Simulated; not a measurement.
Given:

Mo2N:
```cif
data_Mo8N4
_chemical_formula_sum 'Mo8 N4'
_space_group_name_H-M_alt 'I41/amd :1'
_space_group_IT_number 141
_space_group_name_Hall 'I 4bw 2bw -1bw'
_cell_length_a 4.21377
_cell_length_b 4.21377
_cell_length_c 7.95121
_cell_angle_alpha 90.000
_cell_angle_beta 90.000
_cell_angle_gamma 90.000
loop_
_atom_site_label
_atom_site_type_symbol
_atom_site_symmetry_multiplicity
_atom_site_Wyckoff_symbol
_atom_site_fract_x
_atom_site_fract_y
_atom_site_fract_z
_atom_site_occupancy
Mo1 Mo 8 e 0.00000 0.00000 0.23927 1
N1 N 4 b 0.00000 0.00000 0.50000 1
```
(The calculation used a cell of 6 atoms; values per cell refer to that cell.)

This is the PBEsol-relaxed structure.

All from plane-wave PAW PBEsol, unless another level is named. Give the bulk modulus (Birch–Murnaghan fit).

313 GPa.

Predict the highest zone-centre frequency.

641 cm⁻¹.

Space group I4_1/amd (anti-anatase). The first step of the workflow began from a Materials Project structure, measured or hypothetical; the Crystallography Open Database files this formula in space group No. 141, but the cells were not matched. Its standing as an ambient phase is unchecked. The cell was relaxed with PBEsol under the symmetry of its start; of distortions, only those at the zone centre were tested, and some modes there are weakly imaginary. No spin polarisation was allowed. As this level gives no gap, phonon frequencies hold no LO–TO term and depend on the k-mesh and smearing (Fermi–Dirac, 0.1 eV here).

Potentials: the earlier of the program's two PAW sets. The files were generated under PBE; for other functionals the program regenerates the frozen cores, and for LDA and PBEsol the local potential too.
